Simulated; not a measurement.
Relaxed SiSe2 (SiS2 type, space group Ibam):

```yaml
crystal:
  lattice:
    - [-3.30744, 5.63456, 2.96628]
    - [3.30744, -5.63456, 2.96628]
    - [3.30744, 5.63456, -2.96628]
  atoms:
    - { symbol: Se, position: [0.39015, 0.31084, 0.70100] }
    - { symbol: Se, position: [0.89015, 0.18916, 0.07931] }
    - { symbol: Se, position: [0.10985, 0.81084, 0.92069] }
    - { symbol: Se, position: [0.60985, 0.68916, 0.29900] }
    - { symbol: Si, position: [0.25000, 0.25000, 0.00000] }
    - { symbol: Si, position: [0.75000, 0.75000, 0.00000] }
```

Scan: atom 4 (Se, nearest neighbour Si at 2.302 Å; its periodic images, 5.9 Å or more away, move with it) is displaced along Cartesian x, direction (1.000, 0.000, 0.000) in Cartesian axes, by s. The other atoms stay.

Method: PBE (plane waves to 420 eV, PAW, scalar-relativistic). k mesh 6×6×6 (Γ-centred), Fermi-Dirac smearing 0.05 eV. The energy includes the smearing's −TS. SiSe2 was relaxed with its symmetry unable to fall. No dispersion correction was used, so the weakly bound chains of SiSe2 lie too far apart and the cell's volume is larger than the measured phase's. The zero of ΔE is the undisplaced structure.

### Question
Estimate the ΔE (meV/cell) for s (Å) = -0.230, -0.184, -0.092, -0.046, 0.092, 0.138, 0.184, 0.230.

### Answer
| s (Å) | ΔE (meV/cell) |
|---|---|
| -0.230 | 223.0 |
| -0.184 | 142.0 |
| -0.092 | 35.0 |
| -0.046 | 8.7 |
| 0.092 | 33.3 |
| 0.138 | 73.9 |
| 0.184 | 129.3 |
| 0.230 | 198.7 |

(For displaced atoms, the force is minus the slope of the energy, and its curvature is a force constant, which sets phonon frequencies.)
